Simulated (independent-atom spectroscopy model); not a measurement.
**Angle-resolved photoemission from 19 nm Ti on SiC**

Calculated: angle-resolved photoelectron peak ratio of a uniform film on a substrate, with effective attenuation lengths from TPP-2M inelastic mean free paths (nominal band gaps) corrected for elastic scattering by the single-scattering albedo, Dirac-Hartree-Slater cross sections, magic-angle geometry in the dipole approximation. Angles are from the surface normal. Film Ti (4.11 g/cm³) on SiC (3.21 g/cm³), photon energy 5414.7 eV, peaks Ti 1s (film) and Si 1s (substrate).

Attenuation lengths: 0.942 nm for the film peak in the film, 5.64 nm for the substrate peak in the film and 5.94 nm in the substrate.

The ratio is R = R∞·[1 − exp(−d/(L_f cos θ))]/exp(−d/(L_s cos θ)), with L_f and L_s the first two lengths and R∞ = 0.8037 the ratio of the bulk signals, which holds the third.

| emission angle (°) | film/substrate ratio |
| --- | --- |
| 0 | 23.4 |
| 10 | 24.6 |
| 20 | 29.0 |
| 30 | 39.3 |
| 40 | 65.4 |
| 45 | 94.3 |
| 50 | 152 |
| 55 | 286 |
